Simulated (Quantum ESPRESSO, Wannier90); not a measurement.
**Wannier functions of K$_{3}$Sb (Fm-3m)**

Structure: Materials Project mp-10159, symmetrised, not relaxed again. COD (Crystallography Open Database) has the formula in 2 space groups, this one among them (matched by group alone). Method: PBEsol plane waves in Quantum ESPRESSO 7.5 (PseudoDojo norm-conserving files, 64 Ry, no spin polarisation, no spin-orbit coupling), Bloch states on a 6×6×6 mesh through Γ, Wannier90 4.0.1. Density: 6×6×6 mesh, Gaussian smearing 0.01 Ry. Spin-orbit coupling is left out although heavy elements are present.

On the energy scale of pw.x, whose zero is arbitrary, the valence-band maximum lies at 4.65 eV.

Input w.win:

```
num_bands = 3
num_wann = 3
exclude_bands = 1-8,12-31
num_iter = 800
conv_tol = 1.0e-6
conv_window = 4
write_hr = true
write_u_matrices = true
auto_projections = true
begin unit_cell_cart
ang
    0.0000000000    4.2275650000    4.2275650000
    4.2275650000    0.0000000000    4.2275650000
    4.2275650000    4.2275650000    0.0000000000
end unit_cell_cart
begin atoms_frac
K    0.5000000000  0.5000000000  0.5000000000
K   -0.2500000000 -0.2500000000 -0.2500000000
K    0.2500000000  0.2500000000  0.2500000000
Sb   0.0000000000  0.0000000000  0.0000000000
end atoms_frac
mp_grid = 6 6 6
begin kpoints
0.0000000000 0.0000000000 0.0000000000
0.0000000000 0.0000000000 0.1666666667
0.0000000000 0.0000000000 0.3333333333
... (213 more lines: the 6x6x6 mesh through Gamma)
end kpoints
```

Input of pw2wannier90.x that gives the overlap and projection files (equivalent; here they were cut from one run over all bands):

```
&inputpp
  outdir = './out'
  prefix = 'pwscf'
  seedname = 'w'
  write_amn = .true.
  write_mmn = .true.
  scdm_proj = .true.
  scdm_entanglement = 'isolated'
/
```

Output w.wout (banner and timings cut):

```
                                    ------
                                    SYSTEM
                                    ------

                              Lattice Vectors (Ang)
                    a_1     0.000000   4.227565   4.227565
                    a_2     4.227565   0.000000   4.227565
                    a_3     4.227565   4.227565   0.000000

                   Unit Cell Volume:     151.11267  (Ang^3)

                        Reciprocal-Space Vectors (Ang^-1)
                    b_1    -0.743121   0.743121   0.743121
                    b_2     0.743121  -0.743121   0.743121
                    b_3     0.743121   0.743121  -0.743121

 *----------------------------------------------------------------------------*
 |   Site       Fractional Coordinate          Cartesian Coordinate (Ang)     |
 +----------------------------------------------------------------------------+
 | k    1   0.50000   0.50000   0.50000   |    4.22757   4.22757   4.22757    |
 | k    2  -0.25000  -0.25000  -0.25000   |   -2.11378  -2.11378  -2.11378    |
 | k    3   0.25000   0.25000   0.25000   |    2.11378   2.11378   2.11378    |
 | sb   1   0.00000   0.00000   0.00000   |    0.00000   0.00000   0.00000    |
 *----------------------------------------------------------------------------*
                                ------------
                                K-POINT GRID
                                ------------

             Grid size =  6 x  6 x  6      Total points =  216

 *---------------------------------- MAIN ------------------------------------*
 |  Number of Wannier Functions               :                 3             |
 |  Number of Objective Wannier Functions     :                 3             |
 |  Number of input Bloch states              :                 3             |
 |  Output verbosity (1=low, 5=high)          :                 1             |
 |  Timing Level (1=low, 5=high)              :                 1             |
 |  Optimisation (0=memory, 3=speed)          :                 3             |
 |  Length Unit                               :               Ang             |
 |  Post-processing setup (write *.nnkp)      :                 F             |
 |  Using Gamma-only branch of algorithms     :                 F             |
 *----------------------------------------------------------------------------*
 *------------------------------- WANNIERISE ---------------------------------*
 |  Total number of iterations                :               800             |
 |  Number of CG steps before reset           :                 5             |
 |  Trial step length for line search         :             2.000             |
 |  Convergence tolerence                     :         0.100E-05             |
 |  Convergence window                        :                 4             |
 |  Iterations between writing output         :                 1             |
 |  Iterations between backing up to disk     :               100             |
 |  Write r^2_nm to file                      :                 F             |
 |  Write xyz WF centres to file              :                 F             |
 |  Write on-site energies <0n|H|0n> to file  :                 F             |
 |  Use guiding centre to control phases      :                 F             |
 |  Use phases for initial projections        :                 F             |
 *----------------------------------------------------------------------------*
 *-------------------------------- PLOTTING ----------------------------------*
 |  Plotting Hamiltonian in WF basis          :                 T             |
 *----------------------------------------------------------------------------*

 *---------------------------------- K-MESH ----------------------------------*
 +----------------------------------------------------------------------------+
 |                    Distance to Nearest-Neighbour Shells                    |
 |                    ------------------------------------                    |
 |          Shell             Distance (Ang^-1)          Multiplicity         |
 |          -----             -----------------          ------------         |
 |             1                   0.214521                      8            |
 |             2                   0.247707                      6            |
 |             3                   0.350311                     12            |
 |             4                   0.410776                     24            |
 |             5                   0.429041                      8            |
 |             6                   0.495414                      6            |
 |             7                   0.539865                     24            |
 |             8                   0.553890                     24            |
       ... (lines left out)
 +----------------------------------------------------------------------------+
 | The b-vectors are chosen automatically                                     |
 | The following shells are used:                       1                     |
 +----------------------------------------------------------------------------+
 |                        Shell   # Nearest-Neighbours                        |
 |                        -----   --------------------                        |
 |                          1               8                                 |
 +----------------------------------------------------------------------------+
 | Completeness relation is fully satisfied [Eq. (B1), PRB 56, 12847 (1997)]  |
 +----------------------------------------------------------------------------+
 |                  b_k Vectors (Ang^-1) and Weights (Ang^2)                  |
 |                  ----------------------------------------                  |
 |            No.         b_k(x)      b_k(y)      b_k(z)        w_b           |
 |            ---        --------------------------------     --------        |
 |             1         0.123854    0.123854   -0.123854     8.148794        |
 |             2         0.123854   -0.123854    0.123854     8.148794        |
 |             3        -0.123854    0.123854    0.123854     8.148794        |
 |             4         0.123854    0.123854    0.123854     8.148794        |
 |             5        -0.123854   -0.123854    0.123854     8.148794        |
 |             6        -0.123854    0.123854   -0.123854     8.148794        |
 |             7         0.123854   -0.123854   -0.123854     8.148794        |
 |             8        -0.123854   -0.123854   -0.123854     8.148794        |
 +----------------------------------------------------------------------------+
 |                           b_k Directions (Ang^-1)                          |
 |                           -----------------------                          |
 |            No.           x           y           z                         |
 |            ---        --------------------------------                     |
 |             1         0.123854    0.123854   -0.123854                     |
 |             2         0.123854   -0.123854    0.123854                     |
 |             3        -0.123854    0.123854    0.123854                     |
 |             4         0.123854    0.123854    0.123854                     |
 +----------------------------------------------------------------------------+

 Starting a new Wannier90 calculation ...

 Reading overlaps from w.mmn

 Reading projections from w.amn

 *------------------------------- WANNIERISE ---------------------------------*
 +--------------------------------------------------------------------+<-- CONV
 | Iter  Delta Spread     RMS Gradient      Spread (Ang^2)            |<-- CONV
 +--------------------------------------------------------------------+<-- CONV

 ------------------------------------------------------------------------------
 Initial State
  WF centre and spread    1  (  0.000001,  0.000001, -4.227564 )     0.97327866
  WF centre and spread    2  (  0.000000, -0.000001, -4.227566 )     0.97327843
  WF centre and spread    3  ( -4.227566,  0.000000,  0.000000 )     0.97327842
  Sum of centres and spreads ( -4.227565, -0.000000, -8.455130 )     2.91983552

      0     0.292E+01     0.0000000000        2.9198354944  <-- CONV
        O_D=      0.0000094 O_OD=      0.0037288 O_TOT=      2.9198355 <-- SPRD
 ------------------------------------------------------------------------------
      1    -0.129E-04     0.0029260541        2.9198225675  <-- CONV
        O_D=      0.0000003 O_OD=      0.0037250 O_TOT=      2.9198226 <-- SPRD
      2    -0.862E-06     0.0016171462        2.9198217054  <-- CONV
        O_D=      0.0000000 O_OD=      0.0037244 O_TOT=      2.9198217 <-- SPRD
      3    -0.113E-06     0.0005019031        2.9198215922  <-- CONV
        O_D=      0.0000000 O_OD=      0.0037243 O_TOT=      2.9198216 <-- SPRD
      4    -0.448E-07     0.0002413107        2.9198215474  <-- CONV
        O_D=      0.0000000 O_OD=      0.0037242 O_TOT=      2.9198215 <-- SPRD
      5    -0.794E-07     0.0002216299        2.9198214679  <-- CONV
        O_D=      0.0000000 O_OD=      0.0037241 O_TOT=      2.9198215 <-- SPRD
             <<<     Delta < 1.000E-06  over  4 iterations     >>>
             <<< Wannierisation convergence criteria satisfied >>>
 Final State
  WF centre and spread    1  ( -0.000000, -0.000000, -4.227565 )     0.97327383
  WF centre and spread    2  (  0.000000,  0.000000, -4.227565 )     0.97327383
  WF centre and spread    3  ( -4.227565, -0.000000,  0.000000 )     0.97327383
  Sum of centres and spreads ( -4.227565,  0.000000, -8.455130 )     2.91982149

         Spreads (Ang^2)       Omega I      =     2.916097298
        ================       Omega D      =     0.000000028
                               Omega OD     =     0.003724142
    Final Spread (Ang^2)       Omega Total  =     2.919821468
```
